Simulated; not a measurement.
Problem. Monolayer Ti₂CFH (Janus MXene-type, P3m1 in the vacuum cell, 5 atoms) is relaxed with the unnamed program at the PBE level (PAW). What in-plane lattice and thickness result?

Solution. a = 3.040 Å; 4.52 Å between the outermost nuclei.

Electronic character: metallic. Work function: 4.59 from the upper, 4.16 eV from the lower vacuum level. Step of the vacuum level across the layer: 0.43 eV.

The layer was typed in or built on a layer type; whether it exists free-standing was not checked. Symmetry was held in the PBE relaxation; its stability against distortions is not shown here. No spin polarisation was allowed. Without spin polarisation and U, an open-shell compound can come out a false metal.

Potentials: the later of the program's two PAW sets.
